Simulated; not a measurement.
Au (fcc (Cu type), Fm-3m) at seven volumes, LDA in a plane-wave PAW code, scaled uniformly. One row is withheld.

| V (Å³/atom) | P (GPa) |
|---|---|
| 15.072 | 23.98 |
| 15.569 | ? |
| 16.066 | 6.43 |
| 16.562 | 0.00 |
| 17.059 | -5.24 |
| 17.556 | -9.51 |
| 18.053 | -12.99 |

Question: Fit the shown pressures and predict the withheld one.

Answer: Third-order Birch–Murnaghan: P = (3/2)B₀(x^(7/2) − x^(5/2))[1 + (3/4)(B′ − 4)(x − 1)] with x = (V₀/V)^(2/3). Least squares on the six rows gives V₀ = 16.563 Å³/atom, B₀ = 193.6 GPa, B′ = 5.80. At V = 15.569, x = 1.0421 and P = 14.33 GPa. The run itself gave 14.33 GPa.

Symmetry was held in the LDA relaxation. Scalar-relativistic: spin–orbit coupling is off unless named, which matters more the heavier the elements.

Potentials: the earlier of the program's two PAW sets. The files were generated under PBE; for other functionals the program regenerates the frozen cores, and for LDA and PBEsol the local potential too.
